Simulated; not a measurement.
What settings do to one calculation: Ca started on an Al site in corundum Al2O3, 60 atoms, charge −1

unnamed code (PAW, plane waves), atoms fixed. The base input:

```yaml
crystal:
  lattice:
    - [9.547862, 0.000000, 0.000000]
    - [-2.386966, 4.134346, 0.000000]
    - [0.000000, 0.000000, 13.013576]
  atoms:
    - { symbol: Al, position: [0.321154, 0.322972, 0.173926] }
    - { symbol: Al, position: [0.835412, 0.313525, 0.174709] }
    - { symbol: Al, position: [0.162675, 0.684514, 0.018324] }
    - { symbol: Al, position: [0.683718, 0.688005, 0.021848] }
    - { symbol: Al, position: [0.169480, 0.664406, 0.320721] }
    - { symbol: Al, position: [0.649331, 0.660673, 0.321785] }
    - { symbol: Al, position: [0.158300, 0.671814, 0.518539] }
    - { symbol: Al, position: [0.998923, 0.006368, 0.353944] }
    - { symbol: Al, position: [0.498470, 0.014458, 0.347140] }
    - { symbol: Al, position: [0.995816, 0.015830, 0.140634] }
    - { symbol: Al, position: [0.511409, 0.010422, 0.149683] }
    - { symbol: Al, position: [0.011997, 0.021256, 0.651320] }
    - { symbol: Al, position: [0.495861, 0.024438, 0.650337] }
    - { symbol: Al, position: [0.001087, 0.976106, 0.853321] }
    - { symbol: Al, position: [0.488457, 0.966762, 0.864328] }
    - { symbol: Al, position: [0.326128, 0.339842, 0.687035] }
    - { symbol: Al, position: [0.831826, 0.345246, 0.679791] }
    - { symbol: Al, position: [0.314975, 0.322985, 0.472991] }
    - { symbol: Al, position: [0.826714, 0.312026, 0.476918] }
    - { symbol: Al, position: [0.315644, 0.323269, 0.969634] }
    - { symbol: Al, position: [0.825249, 0.322974, 0.980975] }
    - { symbol: Al, position: [0.163264, 0.663683, 0.812041] }
    - { symbol: Al, position: [0.658088, 0.675453, 0.812856] }
    - { symbol: O, position: [0.155044, 0.027058, 0.244022] }
    - { symbol: O, position: [0.654438, 0.997112, 0.242970] }
    - { symbol: O, position: [0.345694, 0.069738, 0.091733] }
    - { symbol: O, position: [0.829156, 0.000767, 0.075239] }
    - { symbol: O, position: [0.999272, 0.289241, 0.260538] }
    - { symbol: O, position: [0.505215, 0.336315, 0.251312] }
    - { symbol: O, position: [0.346473, 0.705355, 0.246268] }
    - { symbol: O, position: [0.854078, 0.721507, 0.251695] }
    - { symbol: O, position: [0.181654, 0.318885, 0.092209] }
    - { symbol: O, position: [0.677333, 0.312572, 0.075489] }
    - { symbol: O, position: [0.183436, 0.027224, 0.597087] }
    - { symbol: O, position: [0.675973, 0.059102, 0.581511] }
    - { symbol: O, position: [0.160754, 0.351357, 0.410539] }
    - { symbol: O, position: [0.651860, 0.340749, 0.412118] }
    - { symbol: O, position: [0.013112, 0.663184, 0.424884] }
    - { symbol: O, position: [0.516182, 0.643926, 0.420230] }
    - { symbol: O, position: [0.013964, 0.366977, 0.918421] }
    - { symbol: O, position: [0.518832, 0.358134, 0.921375] }
    - { symbol: O, position: [0.998704, 0.695399, 0.744637] }
    - { symbol: O, position: [0.507279, 0.713383, 0.751627] }
    - { symbol: O, position: [0.481472, 0.623738, 0.069147] }
    - { symbol: O, position: [0.985848, 0.648633, 0.089370] }
    - { symbol: O, position: [0.491063, 0.326929, 0.584534] }
    - { symbol: O, position: [0.983455, 0.340212, 0.588002] }
    - { symbol: O, position: [0.321798, 0.631995, 0.593751] }
    - { symbol: O, position: [0.835100, 0.648259, 0.580695] }
    - { symbol: O, position: [0.330148, 0.964638, 0.418887] }
    - { symbol: O, position: [0.821649, 0.957001, 0.416704] }
    - { symbol: O, position: [0.319903, 0.658885, 0.917470] }
    - { symbol: O, position: [0.822625, 0.665895, 0.921740] }
    - { symbol: O, position: [0.347018, 0.023559, 0.752431] }
    - { symbol: O, position: [0.848354, 0.008421, 0.754583] }
    - { symbol: O, position: [0.151247, 0.300152, 0.751959] }
    - { symbol: O, position: [0.658504, 0.291455, 0.752857] }
    - { symbol: O, position: [0.165240, 0.962610, 0.921732] }
    - { symbol: O, position: [0.677113, 0.959527, 0.912073] }
    - { symbol: Ca, position: [0.657491, 0.668362, 0.519455] }
  symmetry: { detect: false }
kpoints:
  mp_grid: { grid: [1, 1, 1], shift: [0.25, 0.25, 0.25] }
hamiltonian:
  xc: pbesol
total_charge: -1
scf:
  occupations: { method: fermi_dirac, width: 0.01 }
output:
  forces: true
  eigenvalues: true
  populations: true
  charged_corrections: { epsilon: 10 }
  eigenstates: { kpoints: [[0.25, 0.25, 0.25]], e_range: [-6.0, 6.0], localisation: true }
  write_density: true
  write_potential: true
  elf: true
  volumetric_format: npy
```

Command:

```sh
dft run in.yaml --threads 2 --pin off --max-ram 20900MiB --runs-dir r --events-out ev --progress --plain --backend cuda --devices 0, --max-vram 18GiB
```

It converged in 9 iterations and 13 s of wall time on one NVIDIA H100 with 2 processor threads, on a host shared with other runs; peak host memory 1.5 GiB; largest force component 8.92 eV/Å. The cutoff was the default, 420 eV. The base isn't a converged reference: it has few k points, and its atoms are unrelaxed, some of them close together. Each run below changes the keys shown and caps the iterations.

| run | changed | ending | iterations | free energy less the base (meV per atom) | rms change of forces (eV/Å) | change of pressure (GPa) | wall time (s, shared host) |
| --- | --- | --- | --- | --- | --- | --- | --- |
| 1 | mixing algorithm linear, max_iter 90 | refused | – | – | – | – | – |
| 2 | xc revpbe, dr2_threshold 0.01, ecutrho_ratio 1, max_iter 90 | converged | 6 | other zero | 0.238 | – | 10 GPU |
| 3 | ecutwfc 300 eV, max_iter 90 | converged | 9 | 278.6 | 0.104 | – | 8.6 GPU |
| 4 | xc_grid 1 (2 is the default), max_iter 100 | converged | 9 | 0.0 | 0.000 | – | 9.3 GPU |
| 5 | xc_grid 2 (2 is the default), max_iter 60 | converged | 9 | 0.0 | 0.000 | – | 12 GPU |
| 6 | max_iter 4 | not converged | – | – | – | – | – |
| 7 | mixing beta 1.5, max_iter 80 | refused | – | – | – | – | – |
| 8 | ecutwfc 400 eV, xc_grid 1 (2 is the default), max_iter 50 | converged | 9 | 5.4 | 0.003 | – | 9 GPU |
| 9 | mixing beta 0.6, max_iter 50, k points a 3×3×3 mesh centred on Γ | converged | 9 | 11.4 | 0.046 | – | 19 GPU |
| 10 | ecutrho_ratio 3, max_iter 100 | converged | 9 | 0.1 | 0.000 | – | 7.7 GPU |

«Other zero»: another functional, charge or dispersion term moves the zero of energy, so the difference says nothing of accuracy.

**Question.** Which changes leave the result alone, and which of the same physical model moves the forces most?

**Answer.** The forces move by under 0.002 eV/Å in runs 4, 5, 10. Run 3 (ecutwfc 300 eV, max_iter 90) moves them most among the runs with the same functional, charge and dispersion term, by 0.104 eV/Å.

**Question.** Why did some runs give no result?

**Answer.** - run 1: YAML parse error: error: line 76 column 24: unknown variant `linear`, expected one of auto, anderson, broyden, msr1
- run 6: did not converge after 4 iterations: dr2 = 2.28e-3 (threshold 1.00e-7), under the density mixer `msr1`, which `scf.mixing.algorithm: auto` chose by the deck's other keys (type `scf.mixing.algorithm: msr1` to keep it);
- run 7: invalid value for `scf.mixing.beta`: must be finite and in (0, 1]; got 1.5
